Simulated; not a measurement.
Polymorphs of GaAs, each relaxed with plane-wave PAW r²SCAN:

A: zinc blende (F-43m), a = 5.665 Å, b = 5.665 Å, c = 5.665 Å, α = 90.00°, β = 90.00°, γ = 90.00°

B: P6_222, a = 4.025 Å, b = 4.025 Å, c = 8.851 Å, α = 90.00°, β = 90.00°, γ = 120.00°

C: rock salt (Fm-3m), a = b = c = 5.3290 Å, α = β = γ = 90.00°

D: Pa-3, a = 6.9598 Å, b = 6.9598 Å, c = 6.9598 Å, α = 90.00°, β = 90.00°, γ = 90.00°

E: I-4m2, a = 5.0873 Å, b = 5.0873 Å, c = 2.8866 Å, α = 90.00°, β = 90.00°, γ = 90.00°

### Question
Order them by energy per atom at 0 K (lowest first) at the level r²SCAN.

### Answer
A (+0 meV/atom), D (+165 meV/atom), B (+223 meV/atom), C (+422 meV/atom), E (+485 meV/atom)

### Question
Give each one's gap.

### Answer
A 0.97 eV; B no gap; C no gap; D no gap; E no gap.

Typed or built starts, not in the databases checked: B; C. Not the usual ambient phase: B; C; D; E. All cells were relaxed under the symmetry of their starts (and spin orders); stability against distortions was not tested throughout. Scalar-relativistic: spin–orbit coupling is off unless named, which matters more the heavier the elements.

Energies hold the estimated change up to a 700 eV cutoff; steps of a few meV lie near the error of the meshes.

Potentials: the earlier of the program's two PAW sets. The files were generated under PBE; for other functionals the program regenerates the frozen cores, and for LDA and PBEsol the local potential too.
